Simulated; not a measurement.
IrC (rock salt), relaxed and computed with several functionals (plane waves, PAW).

| functional | a (Å) | ΔH_f (eV/atom) | B₀ by P(V) fit (GPa) |
|---|---|---|---|
| PBEsol | 4.352 | 1.40 | 344 |
| r²SCAN | 4.380 | 1.44 | 330 |
| PBE | 4.395 | 1.44 | 313 |

Typed or built starts, not in the databases checked: IrC, rock salt. This is a hypothetical crystal: its formation energy is positive with all three functionals, so it is unstable against decomposition into the elements. All cells were relaxed under the symmetry of their starts (and spin orders); stability against distortions was not tested throughout. Named crystals with no word on spin ran without spin polarisation. Scalar-relativistic: spin–orbit coupling is off unless named, which matters more the heavier the elements.

Potentials: the earlier of the program's two PAW sets. The files were generated under PBE; for other functionals the program regenerates the frozen cores, and for LDA and PBEsol the local potential too.

The program is a plane-wave DFT code.

Formation energies count from the lowest solids of the elements computed at the same level, not from gases.
